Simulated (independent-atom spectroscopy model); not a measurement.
## Simulated characterisation of EuPt₂

Density 16.145 g/cm³ (from a cell in the Crystallography Open Database); formula mass 542 g/mol; mass fractions Eu 28.0 %, Pt 72.0 %.

**X-ray optical constants.** Computed refractive index n = 1 − δ + iβ (Henke tables, independent atoms, no near-edge structure). The attenuation length counts photoabsorption alone, and no critical angle is given where β exceeds 0.3 δ.

```
hν (eV)          δ          β  attenuation length (μm)  critical angle (°)
  91.84  7.536e-02  4.228e-02                   0.0254                   –
    422  5.380e-03  4.836e-03                   0.0483                   –
    438  5.161e-03  4.541e-03                   0.0496                   –
  676.8  3.006e-03  1.836e-03                   0.0794                   –
   1460  8.581e-04  3.643e-04                    0.185                   –
 2293.2  3.483e-04  2.176e-04                    0.198                   –
   5500  8.427e-05  1.291e-05                     1.39               0.744
22162.9  5.481e-06  3.473e-07                     12.8               0.190
```

The total electron density is 3.93 per Å³.

**Photoelectron survey.** Simulated without chemical shifts from Dirac-Slater cross sections, dipole angular factors and TPP-2M paths; analyser transmission is flat. The TPP-2M gap parameter is set to 0, which shortens the paths if the solid is an insulator. Listed are full shells bound by more than 14 eV, with kinetic energy above 150 eV and area above 1 % of the strongest (a doublet is listed only if both partners pass the cuts on binding and kinetic energy, and then whole if its stronger partner passes 1 %); Auger lines and the 2s levels of N, O and F are left out, and shallow levels are bands in real solids.

Conditions: photon energy 1486.7 eV, 54.7° between source and analyser.

```
binding energy (eV)  assignment  relative intensity
               22.0       Eu 5p                 4.0
               32.0       Eu 5s                 1.4
               51.7    Pt 5p3/2                10.6
               65.3    Pt 5p1/2                 4.5
               71.2    Pt 4f7/2                86.9
               74.5    Pt 4f5/2                68.2
              101.7       Pt 5s                 4.6
              127.7    Eu 4d5/2                28.0
              133.0    Eu 4d3/2                19.4
              257.0    Eu 4p3/2                17.0
              284.0    Eu 4p1/2                 7.8
              314.6    Pt 4d5/2               100.0
              331.6    Pt 4d3/2                68.0
              360.0       Eu 4s                 6.3
              519.4    Pt 4p3/2                44.6
              609.1    Pt 4p1/2                15.4
              725.4       Pt 4s                12.6
             1127.5    Eu 3d5/2                84.5
             1158.6    Eu 3d3/2                55.7
```

**X-ray fluorescence.** Simulated primary fluorescence of a thick homogeneous sample (Sherman equation, xraylib cascade cross sections); no secondary enhancement or detector response. Only a fixed set of main lines is modelled (Kα, Kβ; from Sc Lℓ, Lη, Lα, Lβ1-4,6,15, Lγ1-3; from Gd Mα and Mβ, which are rough), and Siegbahn partners within 80 eV are merged at their weighted mean. Lines under 1 keV or 0.3 % are left out.

Conditions: 59.54 keV photons, incidence 30°, take-off 60° from the surface.

| energy (keV) | assignment | relative intensity | depth (μm) |
| --- | --- | --- | --- |
| 5.843 | Eu Lα1,2 | 0.89 | 1.4 |
| 6.457 | Eu Lβ1 | 0.62 | 1.7 |
| 9.443 | Pt Lα1 | 2.3 | 2.8 |
| 10.854 | Pt Lβ4 | 0.44 | 3.9 |
| 11.071 | Pt Lβ1 | 2.1 | 4.1 |
| 11.235 | Pt Lβ3 | 0.56 | 4.2 |
| 11.248 | Pt Lβ2,15 | 0.73 | 4.3 |
| 12.942 | Pt Lγ1 | 0.35 | 3.5 |
| 40.902 | Eu Kα2 | 54.3 | 25 |
| 41.542 | Eu Kα1 | 100.0 | 25 |
| 46.905 | Eu Kβ3 | 12.0 | 29 |
| 47.038 | Eu Kβ1 | 23.3 | 29 |
| 48.253 | Eu Kβ2 | 8.2 | 30 |

The depth is the 1/e sampling depth of each line in this geometry.

**Electron mean free paths.** Computed with TPP-2M (inelastic) and free-atom Dirac partial waves (elastic, transport); the effective attenuation length for overlayers is L = λ(1 − 0.738 ω) with albedo ω = λ/(λ + λ_tr). The TPP-2M gap parameter is set to 0, which shortens the paths if the solid is an insulator. Both formulas are extrapolated above 2 keV.

TPP-2M valence count per formula unit: 28; free-electron plasmon energy 26.3 eV.

| energy (eV) | inelastic λ (nm) | elastic (nm) | transport (nm) | albedo | attenuation length (nm) |
| --- | --- | --- | --- | --- | --- |
| 1200 | 1.60 | 0.718 | 3.23 | 0.332 | 1.21 |
| 1390 | 1.79 | 0.770 | 3.71 | 0.325 | 1.36 |
| 1400 | 1.80 | 0.773 | 3.74 | 0.325 | 1.37 |
| 2000 | 2.36 | 0.920 | 5.46 | 0.302 | 1.83 |
| 3000 | 3.25 | 1.13 | 8.85 | 0.268 | 2.60 |
| 7190 | 6.60 | 1.81 | 28.5 | 0.188 | 5.68 |
| 8000 | 7.21 | 1.92 | 33.1 | 0.179 | 6.26 |
| 10000 | 8.69 | 2.17 | 45.1 | 0.161 | 7.65 |
